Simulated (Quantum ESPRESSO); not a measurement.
## LuF$_{3}$: field gradients at the nuclei

```xyz
4
Lattice="3.8159 0.0000 0.0000 -1.9079 3.3047 0.0000 0.0000 0.0000 4.2072" Properties=species:S:1:pos:R:3 pbc="T T T"
Lu     0.0000     0.0000     2.1036
F      0.0000     2.2031     2.5663
F      1.9079     1.1016     1.6408
F      0.0000     0.0000     0.0000
```
The cell comes from the Materials Project (a computed structure). It is LuF3 in P-3m1; whether this form has been observed was not checked. Stability against distortions was not tested. Forces on the atoms reach 0.44 eV/Å at this level. The run has no spin polarisation.

Computed: field gradients by the PAW reconstruction of the field gradient on a scalar-relativistic PBE ground state (a modified build of Quantum ESPRESSO, JTH datasets), 22.5 Ha, k-mesh 7×7×5 through Γ.

```
site             site symmetry  Vzz (a.u.)   η_Q   ∣C_Q∣ (MHz)
---------------  -------------  ----------  ----  ------------
Lu (atom 1)                -3m      -1.605  0.00  1320 (¹⁷⁵Lu)
F1 (atoms 2, 3)             3m      -0.319  0.00             –
F2 (atom 4)                -3m       0.508  0.00             –
```

Quadrupole moments taken as inputs (sizes, barn, from the tables of PySCF and pymatgen): ¹⁷⁵Lu 3.49.

Convention: |Vzz| is the largest principal value, η_Q = (Vxx − Vyy)/Vzz, |C_Q| = |eQVzz/h|. Cores are frozen. Against all-electron runs on small test molecules, this scheme's |Vzz| missed by −6 to +4 % (−29 % in KF) on F. Lu had no test against all-electron runs. Spin–orbit coupling is left out, a limit on Lu.
